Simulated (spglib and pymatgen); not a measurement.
Space group P-3m1 (No. 164); a = b = 4.2893 Å, c = 42.9043 Å, α = β = 90.00°, γ = 120.00°

| atom | site | symmetry | x | y | z |
|---|---|---|---|---|---|
| Cd | 2d | 3m. | 0.6667 | 0.3333 | 0.1658 |
| Cd | 1a | -3m. | 0.0000 | 0.0000 | 0.0000 |
| Cd | 2c | 3m. | 0.0000 | 0.0000 | 0.3344 |
| Cd | 1b | -3m. | 0.0000 | 0.0000 | 0.5000 |
| I | 2d | 3m. | 0.3333 | 0.6667 | 0.0400 |
| I | 2c | 3m. | 0.0000 | 0.0000 | 0.1256 |
| I | 2d | 3m. | 0.3333 | 0.6667 | 0.3746 |
| I | 2d | 3m. | 0.3333 | 0.6667 | 0.2059 |
| I | 2d | 3m. | 0.6667 | 0.3333 | 0.2943 |
| I | 2d | 3m. | 0.6667 | 0.3333 | 0.4601 |

### Question
Describe the stacking of atomic layers parallel to (012) and the surface mesh of an ideal cut.

### Answer
Surface mesh 4.289 Å × 43.543 Å, angle 90.0°, area 186.77 Å². The stacking repeats (up to a lateral shift) every 3.660 Å. Layers (atoms within 0.1 Å grouped), per mesh:

```
layer  height (Å)  atoms  gap to next (Å)
-----  ----------  -----  ---------------
1            0.00     I2             0.29
2            0.29    Cd2             0.29
3            0.57     I2             0.64
4            1.21     I3             0.29
5            1.51    Cd2             0.30
6            1.81      I             0.62
7            2.43      I             0.30
8            2.73    Cd2             0.29
9            3.02     I3             0.64
```

Coordinates from mp-567442 of the Materials Project (computed, not measured). Worked out with spglib and pymatgen to 0.01 Å.
